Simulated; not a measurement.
ScSi in space group Cmcm (No. 63; Sc on 4c, Si on 4c) at seven volumes, DFT-PBEsol with PAW potentials, shape and atoms relaxed at each. One row is withheld.

```tsv
V (Å³/atom)	P (GPa)
16.051	12.35
16.580	7.59
17.110	?
17.639	0.00
18.168	-3.02
18.697	-5.61
19.226	-7.82
```

Task: Fit the shown pressures and predict the withheld one.

Result: Third-order Birch–Murnaghan: P = (3/2)B₀(x^(7/2) − x^(5/2))[1 + (3/4)(B′ − 4)(x − 1)] with x = (V₀/V)^(2/3). Least squares on the six rows gives V₀ = 17.638 Å³/atom, B₀ = 108.1 GPa, B′ = 4.06. At V = 17.110, x = 1.0205 and P = 3.49 GPa. The run itself gave 3.51 GPa.

The first step of the workflow began from a Materials Project structure, measured or hypothetical; the Crystallography Open Database copy checked does not list it. Its standing as an ambient phase is unchecked. Symmetry was held in the PBEsol relaxation; whether a distortion lowers the energy is not shown. No spin polarisation was allowed.

Potentials: the earlier of the program's two PAW sets. The files were generated under PBE; for other functionals the program regenerates the frozen cores, and for LDA and PBEsol the local potential too.
